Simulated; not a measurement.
A run. Input:

Input:
```yaml
crystal:
  lattice:
    - [3.6249172437, 0.0, 0.0]
    - [-1.8124586219, 3.1392704197, 0.0]
    - [0.0, 0.0, 5.9124772687]
  atoms:
    - { symbol: Zn, position: [0.0, 0.0, 0.0] }
    - { symbol: Zn, position: [0.0, 0.0, 0.5] }
    - { symbol: S, position: [0.3333333333, 0.6666666667, 0.25] }
    - { symbol: S, position: [0.6666666667, 0.3333333333, 0.75] }
kpoints:
  mp_grid: { grid: [9, 9, 5] }
basis: { xc_grid: 2 }
hamiltonian:
  xc: pbe
  pseudopotentials: { paw: { folder: ./paw }, kind: paw }
scf:
  occupations: { method: gaussian, width: 0.01 }
relax:
  f_tol: 0.01
  max_steps: 60
  cell: { stress_tol: 0.015 }
output: { eigenvalues: true }
```

Output (shortened):

```
Pseudopotential: Zn, paw, valence charge 12
Pseudopotential: S, paw, valence charge 6
Functional definition: PBE
Crystal: 4 atoms, lattice volume = 67.282 Å³
Basis set: ecut = 420 eV, 1303 PW (Γ), exchange–correlation on 50×50×80 points (8 copies of the dense FFT grid, shifted against one another)
Bands: 22, of which v1, the nominal top of the filled ones, is band 18 counted from 1 (17 counted from 0)
Symmetry: 24 space group operations
Space group: P63/mmc (ITA 194), of the structure as read, at distance tolerance 4.1e-5 Å
k-points: 36 of 405
SCF iter   1: F=—  HF=-8444.287790 eV  |F-HF|=—  |Δ(HF+E_count)|=         —  Δρ=4.60e-2  dr2=7.15e-1  ethr=3.10e-3  ⟨swp⟩=6.8  Hψ=4435  notcnv=0
preconditioner: auto → Resta (q_TF=auto, 2.458 Å⁻¹)
SCF iter   2: F=—  HF=-8444.130679 eV  |F-HF|=—  |Δ(HF+E_count)|=   1.57e-1  Δρ=1.54e-2  dr2=1.23e-1  ethr=1.99e-3  ⟨swp⟩=2.0  Hψ=1792  notcnv=0
SCF iter   3: F=—  HF=-8444.109858 eV  |F-HF|=—  |Δ(HF+E_count)|=   2.08e-2  Δρ=1.11e-2  dr2=4.03e-2  ethr=3.43e-4  ⟨swp⟩=2.0  Hψ=1510  notcnv=0
SCF iter   4: F=—  HF=-8444.106519 eV  |F-HF|=—  |Δ(HF+E_count)|=   3.34e-3  Δρ=2.40e-3  dr2=2.85e-3  ethr=1.12e-4  ⟨swp⟩=2.0  Hψ=1795  notcnv=0
SCF iter   5: F=—  HF=-8444.107219 eV  |F-HF|=—  |Δ(HF+E_count)|=   7.00e-4  Δρ=3.48e-4  dr2=7.14e-5  ethr=7.90e-6  ⟨swp⟩=3.0  Hψ=1580  notcnv=0
SCF iter   6: F=—  HF=-8444.107370 eV  |F-HF|=—  |Δ(HF+E_count)|=   1.51e-4  Δρ=2.09e-4  dr2=2.32e-5  ethr=1.98e-7  ⟨swp⟩=2.0  Hψ=1338  notcnv=0
SCF iter   7: F=—  HF=-8444.107389 eV  |F-HF|=—  |Δ(HF+E_count)|=   1.81e-5  Δρ=4.35e-5  dr2=1.39e-6  ethr=6.44e-8  ⟨swp⟩=2.4  Hψ=1405  notcnv=0
SCF iter   8: F=-8444.107390 eV  HF=-8444.107390 eV  |F-HF|=1.29e-8  |Δ(HF+E_count)|=   1.56e-6  Δρ=1.06e-5  dr2=5.11e-8  ethr=2.78e-10  ⟨swp⟩=4.8  Hψ=4616  notcnv=0
SCF 1 converged in 8 iterations: F = -8444.107390 eV  dr2 = 5.11e-8
relax step   1: F+E_penalty+E_count = -8444.10739011 eV  Δ(F+E_penalty+E_count) = +0.000e0 eV  max|allowed force component| = 1.342e-16 eV/Å  Δτ_max = 0.0000 Å  P = +0.010 GPa  Ω = 67.282 Å³  (8 SCF iters, dr2 threshold 1.00e-7 eV, accepted)
Crystal: 4 atoms, lattice volume = 67.286 Å³
iter 1 solved again at ethr=5.61e-10 eV; its pass at ethr=3.10e-3 eV (dr2=2.02e-7 eV) is discarded
SCF iter   1: F=—  HF=-8444.107315 eV  |F-HF|=—  |Δ(HF+E_count)|=         —  Δρ=2.96e-5  dr2=3.99e-7  ethr=5.61e-10  ⟨swp⟩=3.0  Hψ=5136  notcnv=0
preconditioner: auto → Resta (q_TF=auto, 2.458 Å⁻¹)
SCF iter   2: F=—  HF=-8444.107389 eV  |F-HF|=—  |Δ(HF+E_count)|=   7.47e-5  Δρ=1.66e-5  dr2=1.46e-7  ethr=5.61e-10  ⟨swp⟩=2.1  Hψ=1444  notcnv=0
SCF iter   3: F=—  HF=-8444.107389 eV  |F-HF|=—  |Δ(HF+E_count)|=   1.66e-8  Δρ=4.73e-6  dr2=9.46e-9  ethr=4.06e-10  ⟨swp⟩=2.0  Hψ=1430  notcnv=0
SCF iter   4: F=-8444.107389 eV  HF=-8444.107389 eV  |F-HF|=6.68e-10  |Δ(HF+E_count)|=   3.02e-9  Δρ=2.02e-6  dr2=2.15e-9  ethr=1.04e-11  ⟨swp⟩=5.1  Hψ=3394  notcnv=0
SCF 2 converged in 4 iterations: F = -8444.107389 eV  dr2 = 2.15e-9
relax step   2: F+E_penalty+E_count = -8444.10738923 eV  Δ(F+E_penalty+E_count) = +8.856e-7 eV  max|allowed force component| = 8.327e-17 eV/Å  Δτ_max = 0.0000 Å  P = +0.002 GPa  Ω = 67.286 Å³  energy of the carried Pulay correction = -3.290e-6 eV  (4 SCF …
Crystal: 4 atoms, lattice volume = 67.286 Å³
iter 1 solved again at ethr=2.12e-7 eV; its pass at ethr=3.10e-3 eV (dr2=7.65e-5 eV) is discarded
SCF iter   1: F=—  HF=-8444.107320 eV  |F-HF|=—  |Δ(HF+E_count)|=         —  Δρ=3.23e-6  dr2=3.53e-9  ethr=2.12e-7  ⟨swp⟩=3.6  Hψ=7032  notcnv=0
preconditioner: auto → Resta (q_TF=auto, 2.458 Å⁻¹)
SCF iter   2: F=—  HF=-8444.107395 eV  |F-HF|=—  |Δ(HF+E_count)|=   7.51e-5  Δρ=1.57e-6  dr2=1.13e-9  ethr=9.80e-12  ⟨swp⟩=4.2  Hψ=2452  notcnv=0
SCF iter   3: F=—  HF=-8444.107395 eV  |F-HF|=—  |Δ(HF+E_count)|=  1.82e-12  Δρ=9.85e-7  dr2=5.38e-10  ethr=3.15e-12  ⟨swp⟩=2.0  Hψ=1165  notcnv=0
SCF iter   4: F=—  HF=-8444.107395 eV  |F-HF|=—  |Δ(HF+E_count)|=  1.18e-10  Δρ=3.52e-7  dr2=1.00e-10  ethr=1.49e-12  ⟨swp⟩=2.7  Hψ=1389  notcnv=0
SCF iter   5: F=—  HF=-8444.107395 eV  |F-HF|=—  |Δ(HF+E_count)|=  1.82e-12  Δρ=1.91e-7  dr2=2.71e-11  ethr=1.00e-12  ⟨swp⟩=1.0  Hψ=792  notcnv=0
SCF iter   6: F=-8444.107395 eV  HF=-8444.107395 eV  |F-HF|=0.00e0  |Δ(HF+E_count)|=  1.82e-12  Δρ=2.03e-8  dr2=2.08e-13  ethr=1.00e-12  ⟨swp⟩=5.6  Hψ=4286  notcnv=0
SCF 3 converged in 6 iterations: F = -8444.107395 eV  dr2 = 2.08e-13
relax step   3: F+E_penalty+E_count = -8444.10739495 eV  Δ(F+E_penalty+E_count) = -5.725e-6 eV  max|allowed force component| = 6.939e-17 eV/Å  Δτ_max = 0.0000 Å  P = +0.002 GPa  Ω = 67.286 Å³  stress off target by 7.02e-3 GPa  SCF on the basis re-selected at …
basis re-selected at this cell: Δ(F+E_penalty+E_count) = -5.725e-6 eV, ΔP =  0.000 GPa vs the last step
the relaxation is at rest under the 24 symmetry operations that the run kept from its start: a minimum is not shown …
SCF converged after 6 iterations
Free energy (F): -8444.107395 eV
Harris-Foulkes:  -8444.107395 eV  (|F-HF|=0.00e0)
Internal energy: -8444.107395 eV  (E = F + TS)
E sigma→0 (E₀):  -8444.107395 eV
Fermi energy:    8.181013 eV
--- Per-component energies (eV) ---
  E_band       = 80.499653
  E_kinetic    = 503.150574
  E_local      = -4151.503904  (includes V_loc(G=0)·N_el)
  E_nonlocal   = 1714.831265
  E_hartree    = 1571.902132
  E_xc         = -333.376674
  E_vxc        = -265.875500  (∫ρ·V_xc dr)
  E_paw        = -5015.529993  (= ΣΔE_a)
  E_vpaw       = -863.906526  (= ΣTr[D̂ρ^β])
  E_aug_tail   = -0.000531  (compensation charges beyond the density's cutoff)
  E_ewald      = -2733.580265
  E_smearing   =  0.000000  (= −TS)
  E_closure    = 0.000000  (closes the sum)
  Σ components = -8444.107395   (vs F -8444.107395, Δ=0.00e0)
  [band-id]    e_kinetic+e_local+e_nonlocal+2·e_hartree+e_vxc+e_vpaw+e_augmentation_tail = 80.499642   (vs E_band 80.499653, Δ=-1.04e-5)
--- Forces (eV/Å), atoms counted from 1 ---
  atom   1  Zn     0.00000000     0.00000000     0.00000000
  atom   2  Zn     0.00000000     0.00000000     0.00000000
  atom   3  S      0.00000000     0.00000000     0.00000000
  atom   4  S      0.00000000     0.00000000     0.00000000
  max |Σ_I F_I| component: 1.85e-17 eV/Å
--- Stress (GPa, compression-positive) ---
        0.006705       0.000000       0.000000
        0.000000       0.006705       0.000000
        0.000000       0.000000      -0.007024
  P = ⅓ Tr σ = 0.0021 GPa (0.021 kbar)
--- Band table (eV; the first three rows and the last of 36) ---
  k-point 0: bands = ["-5.7215", "-4.1073", "0.9586", "1.3377", "1.3377", "1.4169", "1.6947", "1.6947", "1.7099", "1.7099", "1.9054", "1.9054", "2.8629", "7.2935", "7.2935", "7.4277", "7.8717", "7.8717", "9.3879", "11.5964", "14.5815", "14.5815"]
  k-point 1: bands = ["-5.6073", "-4.3269", "1.1871", "1.3741", "1.3741", "1.4489", "1.6796", "1.6796", "1.7095", "1.7095", "1.8748", "1.8748", "3.0135", "6.4592", "7.3641", "7.3641", "7.8317", "7.8317", "10.2091", "11.6642", "14.5471", "14.5471"]
  k-point 2: bands = ["-5.2818", "-4.8063", "1.4709", "1.4709", "1.4785", "1.5109", "1.5903", "1.5903", "1.7507", "1.7507", "1.8106", "1.8106", "3.6907", "4.9631", "7.5337", "7.5337", "7.7121", "7.7121", "11.2282", "11.6892", "14.6147", "14.6147"]
  k-point 35: bands = ["-3.8665", "-3.8665", "1.3734", "1.3734", "1.4451", "1.5878", "1.5878", "1.7698", "1.8053", "1.8053", "2.0799", "2.0799", "2.7783", "3.2685", "4.0418", "4.0418", "7.4630", "7.4630", "10.7444", "12.4941", "12.7107", "12.7107"]
--- Relaxed structure (2 steps of the walk, 2 accepted, 1 SCFs on fresh bases) ---
  F+E_penalty+E_count = -8444.10739495 eV   max|allowed force component| = 6.939e-17 eV/Å   (the final SCF, on the basis selected at the relaxed cell)
  cell:  # Å, volume = 67.2863 Å³
    - [3.624356239557272, 2.8862946942408645e-11, 0.0]
    - [-1.812178119803632, 3.1387845758068043, 0.0]
    - [0.0, 0.0, 5.914717613658112]
  atoms:
    - { symbol: Zn, position: [0.0, 0.0, 0.0] }
    - { symbol: Zn, position: [0.0, 0.0, 0.49999999999999994] }
    - { symbol: S, position: [0.3333333333333332, 0.6666666666666665, 0.24999999999999997] }
    - { symbol: S, position: [0.6666666666666665, 0.3333333333333333, 0.7499999999999998] }
```

Cost: roughly 8 core-seconds on shared cores.

Space group P6_3/mmc (NiAs type). The start of the workflow was typed in or built on a structure type; neither database checked (COD, Materials Project) lists it. It is not the phase usual at ambient conditions (space group No. 186, 216). The PBE relaxation kept the symmetry of its start; whether a distortion lowers the energy is not shown.

Potentials: the earlier of the program's two PAW sets.

The program is a plane-wave DFT code.
